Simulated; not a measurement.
hypothetical SnS2 (rutile)

```
SnS2
1.0
    6.20054     0.00000     0.00000
    0.00000     6.20054     0.00000
    0.00000     0.00000     3.80652
Sn S
2 4
Direct
  0.00000   0.00000   0.00000
  0.50000   0.50000   0.50000
  0.30824   0.30824   0.00000
  0.80824   0.19176   0.50000
  0.19176   0.80824   0.50000
  0.69176   0.69176   0.00000
```

This relaxed cell (volume V₀) is scaled evenly in all directions, its shape held. The atoms relax within the cell's symmetry.

These are PBE (plane waves to 420 eV, PAW, scalar-relativistic) values and carry that method's errors. k mesh 6×6×9 (Γ-centred), Fermi-Dirac smearing 0.05 eV. Energies are smeared free energies. Stress and pressure are positive under compression. With the shape held, the modulus is that of even scaling; a crystal free to change shape is softer. At this level the bands of SnS2 touch or barely overlap. SnS2 was placed on the rutile prototype; in this space group it isn't among the measured cells at hand, so it is a hypothetical phase, unless it forms under other conditions; the measured ambient cells at hand have space group No. 164. SnS2 was relaxed with its symmetry unable to fall. The PAW data are the program's earlier set. The zero of ΔE is the relaxed starting cell. The last digit holds for this mesh only.

```csv
V (Å³/atom),ΔE (meV/atom)
20.489,161.8
21.269,96.0
22.050,50.1
22.830,20.7
23.611,4.8
24.391,0.0
25.172,4.3
25.952,16.0
26.733,33.9
27.514,56.7
28.294,withheld
```

**Question.** Fit a third-order Birch-Murnaghan form (E₀, V₀, B₀, B₀′ free) to the given rows and predict ΔE at V = 28.294.

**Answer.** Least squares on the 10 given rows: ΔE = E₀ + (9V₀B₀/16)·y²·[2 + (B₀′ − 4)y], y = (V₀/V)^(2/3) − 1, with V₀ = 24.390 Å³/atom, B₀ = 58.14 GPa (160.2 GPa = 1 eV/Å³; the term in eV is multiplied by 1000), B₀′ = 5.15, E₀ = 0.01 meV/atom; root-mean-square residual 0.04 meV/atom. At 28.294 the fit gives 83.7 meV/atom; the calculation gives 83.5 meV/atom, so the extrapolation is off by 0.2 (+0.2 %). For the pressure the fit gives -5.9 GPa against the computed -5.9 GPa.

(A scan under strain: stresses follow from slopes of the energy per volume, elastic moduli from its curvatures.)
